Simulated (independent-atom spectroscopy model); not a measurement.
**RbCo₂S₂: X-ray fluorescence**

Material: RbCo₂S₂, density 4.568 g/cm³ (from a DFT-relaxed cell). Simulated primary fluorescence of a thick homogeneous sample (Sherman equation, xraylib cascade cross sections); no secondary enhancement or detector response. Only a fixed set of main lines is modelled (Kα, Kβ; from Sc Lℓ, Lη, Lα, Lβ1-4,6,15, Lγ1-3; from Gd Mα and Mβ, which are rough), and Siegbahn partners within 80 eV are merged at their weighted mean. Lines under 1 keV or 0.3 % are left out.

Conditions: 17.479 keV photons, incidence 45°, take-off 45° from the surface.

```tsv
energy (keV)	assignment	relative intensity	depth (μm)
6.925	Co Kα1,2	25.0	9.7
7.649	Co Kβ1,3	4.1	12
13.375	Rb Kα1,2	100.0	16
14.958	Rb Kβ1,3	18.0	18
15.185	Rb Kβ2	2.1	19
```

The depth is the 1/e sampling depth of each line in this geometry.

No peak is listed for S: its lines are not excited, lie outside the range or fall under the cut.
